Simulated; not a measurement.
AlNi₃:
```xyz
4
Lattice="3.5192 0.0000 0.0000 0.0000 3.5192 0.0000 0.0000 0.0000 3.5192" Properties=species:S:1:pos:R:3 pbc="T T T"
Al     0.0000     0.0000     0.0000
Ni     0.0000     1.7596     1.7596
Ni     1.7596     0.0000     1.7596
Ni     1.7596     1.7596     0.0000
```
The run is spin-polarised; directions of the spins, atom by atom: 0 0 0 0.

Relaxed with PBEsol (plane waves, PAW). Indices refer to the conventional cell of Pm-3m, a = 3.519 Å, b = 3.519 Å, c = 3.519 Å, α = 90.00°, β = 90.00°, γ = 90.00°.

**Question.** Simulate the powder diffraction pattern (Cu Kα, λ = 1.54184 Å; lines above 1 %) up to 2θ = 90°.

**Answer.** Simulated powder pattern, Cu Kα, λ = 1.54184 Å (kinematic, ideal powder, no thermal factors, no anomalous dispersion; the 30 strongest lines at most, above 1 %, up to 2θ = 90°):

```tsv
2θ (°)	d (Å)	I/Imax (%)	hkl
25.31	3.519	10	(100)
36.09	2.488	8.2	(110)
44.60	2.032	100	(111)
51.97	1.760	47	(200)
58.66	1.574	3.6	(210)
64.90	1.437	2.5	(211)
76.57	1.244	27	(220)
82.17	1.173	1.5	(221)+(300)
```

The PBEsol relaxation kept the symmetry of its start. Spin order of the final state: ferromagnetic, the only order run, not a proven ground state.

Potentials: the earlier of the program's two PAW sets. The files were generated under PBE; for other functionals the program regenerates the frozen cores, and for LDA and PBEsol the local potential too.
